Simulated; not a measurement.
# Ru as a free-standing sheet: computed properties

Ru:
```
CELL_PARAMETERS angstrom
      2.54002     0.00000     0.00000
     -1.27001     2.19973     0.00000
      0.00000     0.00000    26.00000
ATOMIC_POSITIONS crystal
  Ru 0.00000 0.00000 0.50000
```
The run is spin-polarised; directions of the spins, atom by atom: ↑.
Free-standing layer in the xy plane with vacuum along z and no interaction between images.

Method: DFT-PBE with PAW potentials. Lattice and atoms are relaxed at this level; other levels are named.

**Structure**

```yaml
In-plane lattice: a = 2.540 Å
distance_between_the_outermost_nuclei: 0.00 Å
```

**Electronic structure**

```yaml
electronic_character: metallic
work_function: 5.58 eV
```

**Magnetism**

```yaml
magnetic_order: ferromagnetic
net_moment: 0.96 μB per atom
```

Space group P6/mmm (flat triangular-type). The layer was typed in or built on a layer type; whether it exists free-standing was not checked. It is flat by the symmetry kept. The cell was relaxed with PBE under the symmetry of its start; whether a distortion lowers the energy is not shown. Magnetic state: ferromagnetic, chosen from 2 collinear starts compared on coarse meshes (ties went to the first, and starts can fall back to one state), not a proven ground state.

Potentials: the later of the program's two PAW sets.
